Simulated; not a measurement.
GaP:
Space group P6₃mc (No. 186); a = b = 3.882 Å, c = 6.395 Å, α = β = 90.00°, γ = 120.00°

```json
[
 {"atom": "Ga", "site": "2b", "symmetry": "3m.", "x": "0.3333", "y": "0.6667", "z": "0.0000"},
 {"atom": "P", "site": "2b", "symmetry": "3m.", "x": "0.3333", "y": "0.6667", "z": "0.3740"}
]
```

Relaxed at zero pressure with plane-wave PAW PBE.

Problem. The volume is raised by 6 % and shape and atoms relax at that volume. What pressure results, and how do the axes share the change?

Solution. -3.9 GPa; a 2.0 %, b 2.0 %, c 1.9 %; the energy rises by 16 meV/atom.

Problem. The gap sampled on the k-mesh is 1.29 eV before. And after?

Solution. 1.13 eV.

Problem. Give the new structure.

Solution. 
Space group P6₃mc (No. 186); a = 3.9588 Å, b = 3.9588 Å, c = 6.5176 Å, α = 90.00°, β = 90.00°, γ = 120.00°

```csv
atom,site,symmetry,x,y,z
Ga,2b,3m.,0.6667,0.3333,0.4997
P,2b,3m.,0.3333,0.6667,0.3743
```

The phase is kept; no other phase was compared at this pressure.

Space group P6_3mc (wurtzite). The workflow started from a Materials Project entry (that database holds measured and hypothetical structures alike); the Crystallography Open Database copy checked does not list it. It is not the phase usual at ambient conditions (space group No. 216). The PBE relaxation kept the symmetry of its start; its stability against distortions is not shown here. Scalar-relativistic: spin–orbit coupling is off unless named, which matters more the heavier the elements.

Potentials: the later of the program's two PAW sets.
